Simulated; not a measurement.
AsRu:
```cif
data_AsRu
_chemical_formula_sum 'Ru1 As1'
_space_group_name_H-M_alt 'Pm-3m'
_space_group_IT_number 221
_space_group_name_Hall '-P 4 2 3'
_cell_length_a 3.03990
_cell_length_b 3.03990
_cell_length_c 3.03990
_cell_angle_alpha 90.000
_cell_angle_beta 90.000
_cell_angle_gamma 90.000
loop_
_atom_site_label
_atom_site_type_symbol
_atom_site_symmetry_multiplicity
_atom_site_Wyckoff_symbol
_atom_site_fract_x
_atom_site_fract_y
_atom_site_fract_z
_atom_site_occupancy
Ru1 Ru 1 a 0.00000 0.00000 0.00000 1
As1 As 1 b 0.50000 0.50000 0.50000 1
```

Relaxed with PBEsol.

Question: Decompose the optical modes at the zone centre into irreducible representations, and say which are infrared and Raman allowed.

Answer: Point group m-3m: Γ_opt = T1u. Infrared: T1u. Raman: none.

Question: Assign frequencies (DFPT, PBEsol in a plane-wave PAW code).

Answer: T1u 142 cm⁻¹.

A made-up cell: these elements were put on the sites of a structure type; neither database checked (COD, Materials Project) lists it. Its standing as an ambient phase is unchecked. Symmetry was held in the PBEsol relaxation; of distortions, only those at the zone centre were tested. No spin polarisation was allowed. As this level gives no gap, phonon frequencies hold no LO–TO term and depend on the k-mesh and smearing (Fermi–Dirac, 0.1 eV here).

Potentials: the earlier of the program's two PAW sets. The files were generated under PBE; for other functionals the program regenerates the frozen cores, and for LDA and PBEsol the local potential too.
